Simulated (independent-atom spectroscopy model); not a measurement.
**Microprobe k-ratios of HfTe₃**

Material: HfTe₃, density 7.622 g/cm³ (from a DFT-relaxed cell). Simulated microprobe data: single-scattering Monte Carlo (8000 tracks, Dirac elastic cross sections, Joy-Luo stopping), k-ratios against notional pure-element standards, absorption on the way out, no fluorescence or Coster-Kronig feeding. H to Be give no line.

Beam 25 keV at normal incidence, take-off angle 40°.

| line | mass share (%) | k-ratio | k / mass fraction | escaping fraction | mean depth (nm) |
| --- | --- | --- | --- | --- | --- |
| Hf Lα | 31.8 | 0.297 | 0.93 | 0.88 | 440 |
| Te Lα | 68.2 | 0.616 | 0.90 | 0.72 | 520 |

Run: 1.0 s of CPU time on 1 thread of Intel(R) Xeon(R) Processor @ 2.60GHz (shared host), peak memory 0.87 GiB. The time includes the standards where they had not yet been cached.
